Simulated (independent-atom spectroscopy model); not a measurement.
# X-ray reflectivity of Be / GaP / MgO / ZnSe / SrTiO₃

Model calculation of the specular X-ray reflectivity by Parratt recursion with Névot-Croce roughness and Henke factors; no beam divergence or background; θ is the grazing angle of incidence, not 2θ. Photon energy 10000 eV; layers from the top.

| layer | density (g/cm³) | thickness (nm) | roughness of its top (nm) |
| --- | --- | --- | --- |
| Be | 1.79 | 33.9 | 0.71 |
| GaP | 3.55 | 22.8 | 0.22 |
| MgO | 3.34 | 6.35 | 0.26 |
| ZnSe | 5.01 | 39.2 | 0.56 |
| SrTiO₃ | 5.12 | substrate | 0.71 |

```
θ (°)  log₁₀ R
 0.06     0.00
 0.07     0.00
 0.08     0.00
 0.09     0.00
  0.1     0.00
 0.11     0.00
 0.12     0.00
 0.13     0.00
 0.14     0.00
 0.15     0.00
 0.16    -0.01
 0.17    -0.05
 0.18    -0.03
 0.19    -0.03
  0.2    -0.07
 0.21    -0.22
 0.22    -0.47
 0.23    -0.71
 0.24    -0.55
 0.25    -0.56
 0.26    -1.09
 0.27    -1.74
 0.28    -3.61
 0.29    -1.93
  0.3    -2.12
 0.31    -2.46
 0.32    -2.14
 0.33    -1.84
 0.34    -1.68
 0.35    -1.91
 0.36    -2.55
 0.37    -2.57
 0.38    -2.66
 0.39    -3.43
  0.4    -5.07
 0.41    -3.23
 0.42    -2.46
 0.43    -2.24
 0.44    -2.40
 0.45    -2.76
 0.46    -2.90
 0.47    -3.13
 0.48    -3.60
 0.49    -3.56
  0.5    -3.87
 0.51    -3.34
 0.52    -2.82
 0.53    -2.70
 0.54    -2.77
 0.55    -2.88
```

The reflectivity stays below one half from 0.22° on. Away from its ends the grid shows 7 minima deeper than 0.02 in log₁₀ R, and log₁₀ R is -2.9 at 0.55°. Above the critical angle this step would barely resolve the fastest fringes.
